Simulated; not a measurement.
## From formation energies to a reaction energy: Mg4Se

All numbers below come from DFT PBE, scalar-relativistic, plane waves, PAW. Settings: cutoff 420 eV, Γ-centred meshes spaced at most about 0.3 Å⁻¹, and about 0.25 Å⁻¹ or finer for metals (2π included), Gaussian smearing. No spin polarisation.

Energies over the elements count from the elements' standard structures at the same level, with no fitted energy shifts.

These are static total energies at zero pressure. The reference form of Se is held partly by dispersion forces, which this level lacks.

A trial structure of Mg4Se (reached from: YbGa4 type (I4/mmm); relaxed: space group I4/mmm (No. 139), a = 3.849 Å, c = 16.278 Å) has a formation energy of -0.040 eV/atom. At its composition the lowest mixture among the elements and 2 reference phases computed alike (others may be missing) consists of these:

```json
{"phase": "Mg (solid)", "source": "element", "ΔE_f (eV/atom)": "-0.002"}
{"phase": "MgSe (P6_3mc)", "source": "Materials Project", "ΔE_f (eV/atom)": "-1.261"}
```

The lowest database cell of Mg (-0.002) lies slightly below the reference, hence the non-zero entry.

Q: Write the balanced decomposition and find its energy per atom, per formula unit and per mole of formula units.

A: Balancing Mg and Se gives Mg4Se → 3 Mg + MgSe. The left side holds 5 atoms, and the products take 3/5 (Mg) and 2/5 (MgSe) of them. The mixture therefore lies at 3/5 × (-0.002) + 2/5 × (-1.261) = -0.506 eV/atom. The reaction energy is -0.506 − (-0.040) = -0.466 eV/atom. Times 5 atoms that is -2.330 eV per Mg4Se, and times 96.485 it is -225 kJ per mole of Mg4Se. Decomposition is downhill, so the trial structure is unstable against this mixture.
